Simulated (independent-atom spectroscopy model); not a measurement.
Simulated ion backscattering from a thin film (Rutherford cross sections with L'Ecuyer screening, mean atomic weights, no energy loss or resonances); ideal resolution, and atoms about as light as the ion give no peak. Conditions: 2 MeV ⁷Li ions, scattering angle 160°.

Problem. Which composition gives this spectrum?

| energy (keV) | relative intensity |
| --- | --- |
| 1577 | 40.8 |
| 1682 | 69.4 |
| 1736 | 100.0 |

In this model the signal per atom, relative to the largest, is 0.408 for the peak at 1577, 0.694 for the peak at 1682, 1.00 for the peak at 1736.

A. GdInIr
B. Gd₂InIr
C. Gd₄InIr
D. Gd₂In₂Ir

Solution. A. Assignments: 1577 In, 1682 Gd, 1736 Ir. Intensity over signal per atom gives In 40.8/0.408 ≈ 100, Gd 69.4/0.694 ≈ 100, Ir 100.0/1.00 ≈ 100, in the ratio 1 : 1 : 1.
